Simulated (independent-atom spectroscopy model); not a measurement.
## Ion backscattering of Ta₁₁Al₄

Material: Ta₁₁Al₄, density 13.393 g/cm³ (from a DFT-relaxed cell). Simulated ion backscattering from a thin film (Rutherford cross sections with L'Ecuyer screening, mean atomic weights, no energy loss or resonances); ideal resolution, and atoms about as light as the ion give no peak.

Conditions: 2.3 MeV ⁴He ions, scattering angle 165°.

```csv
energy (keV),assignment,relative intensity,kinematic factor,cross section (b/sr)
1278,Al,1.1,0.5556,0.164
2108,Ta,100.0,0.9167,5.33
```

Task: How do the shares of the listed intensity compare with the atomic fractions?

Result: Ta: 98.9 % of the intensity, 73.3 % of the atoms; Al: 1.1 % of the intensity, 26.7 % of the atoms. The Rutherford cross section grows roughly as Z².
